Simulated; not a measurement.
Crystals of one structure type (zinc blende) and one family of elements, relaxed and computed with DFT-LDA with PAW potentials.

| crystal | V (Å³/atom) | gap (eV) |
|---|---|---|
| BN | 5.73 | 4.39 |
| GaN | 11.05 | 1.96 |
| BP | 11.32 | ? |
| InP | 24.72 | 0.58 |

**Question.** Fit a straight line to E_g against V and predict the withheld value.

**Answer.** Least squares on the 3 shown rows: E_g = -0.181 × V + (4.814), with a scatter of 0.62. For BP this gives 2.77. The run itself gave 1.14, outside the scatter: the line misses something about this case.

All cells were relaxed under the symmetry of their starts (and spin orders); stability against distortions was not tested throughout. Scalar-relativistic: spin–orbit coupling is off unless named, which matters more the heavier the elements.

Potentials: the earlier of the program's two PAW sets. The files were generated under PBE; for other functionals the program regenerates the frozen cores, and for LDA and PBEsol the local potential too.
